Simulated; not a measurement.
PbS:
Space group P6₃/mmc (No. 194); a = 4.068 Å, b = 4.068 Å, c = 7.270 Å, α = 90.00°, β = 90.00°, γ = 120.00°

| atom | site | symmetry | x | y | z |
|---|---|---|---|---|---|
| Pb | 2a | -3m. | 0.0000 | 0.0000 | 0.0000 |
| S | 2c | -6m2 | 0.3333 | 0.6667 | 0.2500 |

Relaxed with PBEsol. PBEsol (plane waves, PAW) gives no gap.

Question: What gap does HSE06 give on the same cell (PAW)?

Answer: 0.18 eV. The hybrid was solved on a coarser mesh and at special points; its gap is the smallest among all of these. On such a mesh it can open a false gap in a semimetal.

```json
[
 {"k": "Γ", "v1 PBEsol": "-0.14", "c1 PBEsol": "0.12", "v1 HSE06": "0.00", "c1 HSE06": "0.20"},
 {"k": "A", "v1 PBEsol": "-1.84", "c1 PBEsol": "2.31", "v1 HSE06": "?", "c1 HSE06": "?"},
 {"k": "K", "v1 PBEsol": "-0.20", "c1 PBEsol": "2.53", "v1 HSE06": "?", "c1 HSE06": "?"},
 {"k": "H", "v1 PBEsol": "-2.43", "c1 PBEsol": "0.16", "v1 HSE06": "?", "c1 HSE06": "?"},
 {"k": "M", "v1 PBEsol": "-1.21", "c1 PBEsol": "-0.15", "v1 HSE06": "-1.50", "c1 HSE06": "0.18"},
 {"k": "L", "v1 PBEsol": "-2.98", "c1 PBEsol": "2.27", "v1 HSE06": "?", "c1 HSE06": "?"}
]
```

Question: Top valence (v1) and lowest conduction level (c1) in eV from each method's valence maximum (which need not be a listed point): supply the withheld HSE06 values.

Answer: 
- A, v1 HSE06: -2.14
- A, c1 HSE06: 2.75
- H, v1 HSE06: -2.84
- H, c1 HSE06: 0.48
- K, v1 HSE06: -0.42
- K, c1 HSE06: 2.97
- L, v1 HSE06: -3.59
- L, c1 HSE06: 2.70

Cost on shared cores: the PBEsol run (SCF on a 12×12×6 mesh, then bands and DOS) around 40 core-seconds (rough), the HSE06 run (SCF on 6×6×3, then a few points) very roughly 90 core-seconds; the tasks are unlike.

Space group P6_3/mmc (NiAs type). The start of the workflow was typed in or built on a structure type; neither database checked (COD, Materials Project) lists it. It is not the phase usual at ambient conditions (space group No. 225). Symmetry was held in the PBEsol relaxation; of distortions, only those at the zone centre were tested, and some modes there are weakly imaginary. Scalar-relativistic: spin–orbit coupling is off unless named, which matters more the heavier the elements.

Potentials: the earlier of the program's two PAW sets. The files were generated under PBE; for other functionals the program regenerates the frozen cores, and for LDA and PBEsol the local potential too.
